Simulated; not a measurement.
W$_{2}$C (CdI2 type, space group P-3m1)

```xyz
3
Lattice="3.0347 0.0000 0.0000 -1.5174 2.6282 0.0000 0.0000 0.0000 4.6563" Properties=species:S:1:pos:R:3 pbc="T T T"
C      0.0000     0.0000     0.0000
W      0.0000     1.7521     1.1881
W      1.5174     0.8761     3.4682
```

Equation-of-state scan: isotropic scaling of the cell above, V₀ being its volume. The atoms relax within the cell's symmetry.

Method: PBE-D3(BJ) (plane waves to 420 eV, PAW, scalar-relativistic). k mesh 18×18×10 (Γ-centred), Fermi-Dirac smearing 0.05 eV. E stands for the smeared free energy. Stress and pressure are positive under compression. With the shape held, the modulus is that of even scaling; a crystal free to change shape is softer. Spin-orbit coupling is left out, though W is heavy. W2C is run without spin polarisation. W2C was placed on the CdI2 prototype, with carbon ordered in every second layer; hexagonal W2C has been reported in this structure, and with other orderings of its carbon too. W2C was relaxed with its symmetry unable to fall. ΔE is measured from the relaxed starting cell. The last digit holds for this mesh only.

```csv
V (Å³/atom),ΔE (meV/atom)
11.637,51.8
11.760,withheld
11.884,22.2
12.008,12.2
12.132,5.3
12.256,1.3
12.379,0.0
12.503,1.3
12.627,5.0
12.751,11.0
12.875,19.2
12.998,29.4
13.122,41.6
```

Fit a third-order Birch-Murnaghan form (E₀, V₀, B₀, B₀′ free) to the given rows and predict ΔE at V = 11.760.

Least squares on the 12 given rows: ΔE = E₀ + (9V₀B₀/16)·y²·[2 + (B₀′ − 4)y], y = (V₀/V)^(2/3) − 1, with V₀ = 12.379 Å³/atom, B₀ = 332.9 GPa (160.2 GPa = 1 eV/Å³; the term in eV is multiplied by 1000), B₀′ = 4.57, E₀ = 0.01 meV/atom; root-mean-square residual 0.02 meV/atom. At 11.760 the fit gives 35.4 meV/atom; the calculation gives 35.3 meV/atom, so the interpolation is off by 0.1 (+0.3 %). For the pressure the fit gives 19.2 GPa against the computed 19.1 GPa.

(A scan under strain: stresses follow from slopes of the energy per volume, elastic moduli from its curvatures.)
